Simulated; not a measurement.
GaP (zinc blende, space group No. 216), a = 5.4389 Å, b = 5.4389 Å, c = 5.4389 Å, α = 90.00°, β = 90.00°, γ = 90.00°; the cell used has 2 atoms.

Relaxed with PBEsol.

Which orbitals make up the states near the band edges at the PBEsol level (PAW)?

Top 1 eV of the valence band: P 3p 78 %, Ga 4p 19 %. Bottom 1 eV of the conduction band: Ga 4p 32 %, Ga 4s 21 %, P 3p 19 %, P 3s 16 %, outside the projected shells 11 %. Projections are on Löwdin-orthogonalised atomic valence shells; empty p or d shells of many metals are not among them.

Tabulate the density of states.

States/eV per cell of 2 atoms, in 0.25 eV bins, energy from the valence-band maximum.

| E (eV) | total | P 3p | Ga 4p | Ga 4s |
|---|---|---|---|---|
| -7.85 | 0.00 | 0.00 | 0.00 | 0.00 |
| -7.60 | 0.00 | 0.00 | 0.00 | 0.00 |
| -7.35 | 0.00 | 0.00 | 0.00 | 0.00 |
| -7.10 | 0.00 | 0.00 | 0.00 | 0.00 |
| -6.85 | 0.05 | 0.02 | 0.00 | 0.02 |
| -6.60 | 1.42 | 0.65 | 0.10 | 0.61 |
| -6.35 | 1.85 | 0.84 | 0.19 | 0.70 |
| -6.10 | 0.90 | 0.40 | 0.10 | 0.31 |
| -5.85 | 0.64 | 0.29 | 0.07 | 0.20 |
| -5.60 | 0.51 | 0.23 | 0.06 | 0.15 |
| -5.35 | 0.41 | 0.19 | 0.05 | 0.12 |
| -5.10 | 0.34 | 0.16 | 0.04 | 0.09 |
| -4.85 | 0.30 | 0.14 | 0.03 | 0.08 |
| -4.60 | 0.25 | 0.12 | 0.03 | 0.06 |
| -4.35 | 0.21 | 0.10 | 0.02 | 0.05 |
| -4.10 | 0.33 | 0.18 | 0.07 | 0.04 |
| -3.85 | 1.18 | 0.69 | 0.39 | 0.06 |
| -3.60 | 1.08 | 0.64 | 0.34 | 0.06 |
| -3.35 | 1.04 | 0.62 | 0.31 | 0.06 |
| -3.10 | 1.11 | 0.67 | 0.34 | 0.06 |
| -2.85 | 1.33 | 0.83 | 0.40 | 0.05 |
| -2.60 | 1.57 | 1.01 | 0.47 | 0.05 |
| -2.35 | 1.49 | 0.97 | 0.43 | 0.04 |
| -2.10 | 1.44 | 0.96 | 0.40 | 0.04 |
| -1.85 | 1.38 | 0.94 | 0.37 | 0.03 |
| -1.60 | 1.35 | 0.95 | 0.35 | 0.02 |
| -1.35 | 1.32 | 0.95 | 0.32 | 0.02 |
| -1.10 | 1.03 | 0.76 | 0.24 | 0.01 |
| -0.85 | 0.65 | 0.49 | 0.13 | 0.01 |
| -0.60 | 0.45 | 0.35 | 0.08 | 0.00 |
| -0.35 | 0.28 | 0.23 | 0.04 | 0.00 |
| -0.10 | 0.09 | 0.07 | 0.01 | 0.00 |
| 0.15 | 0.00 | 0.00 | 0.00 | 0.00 |
| 0.40 | 0.00 | 0.00 | 0.00 | 0.00 |
| 0.65 | 0.00 | 0.00 | 0.00 | 0.00 |
| 0.90 | 0.00 | 0.00 | 0.00 | 0.00 |
| 1.15 | 0.00 | 0.00 | 0.00 | 0.00 |
| 1.40 | 0.01 | 0.00 | 0.00 | 0.00 |
| 1.65 | 0.17 | 0.02 | 0.07 | 0.03 |
| 1.90 | 0.45 | 0.08 | 0.16 | 0.09 |
| 2.15 | 0.78 | 0.16 | 0.24 | 0.17 |
| 2.40 | 1.13 | 0.24 | 0.33 | 0.26 |
| 2.65 | 1.73 | 0.41 | 0.49 | 0.41 |
| 2.90 | 1.87 | 0.49 | 0.51 | 0.44 |
| 3.15 | 1.29 | 0.36 | 0.34 | 0.28 |
| 3.40 | 0.93 | 0.28 | 0.23 | 0.19 |
| 3.65 | 0.89 | 0.23 | 0.29 | 0.13 |
| 3.90 | 0.89 | 0.19 | 0.35 | 0.10 |
| 4.15 | 0.95 | 0.19 | 0.44 | 0.09 |
| 4.40 | 2.25 | 0.46 | 1.12 | 0.13 |
| 4.65 | 1.68 | 0.39 | 0.77 | 0.12 |
| 4.90 | 1.29 | 0.31 | 0.60 | 0.09 |
| 5.15 | 1.10 | 0.27 | 0.53 | 0.06 |
| 5.40 | 1.57 | 0.37 | 0.68 | 0.09 |
| 5.65 | 1.37 | 0.30 | 0.58 | 0.06 |
| 5.90 | 1.25 | 0.27 | 0.53 | 0.06 |
| 6.15 | 1.39 | 0.31 | 0.58 | 0.07 |

Space group F-43m (zinc blende). The cell was relaxed with PBEsol under the symmetry of its start. Scalar-relativistic: spin–orbit coupling is off unless named, which matters more the heavier the elements.

Potentials: the earlier of the program's two PAW sets. The files were generated under PBE; for other functionals the program regenerates the frozen cores, and for LDA and PBEsol the local potential too.
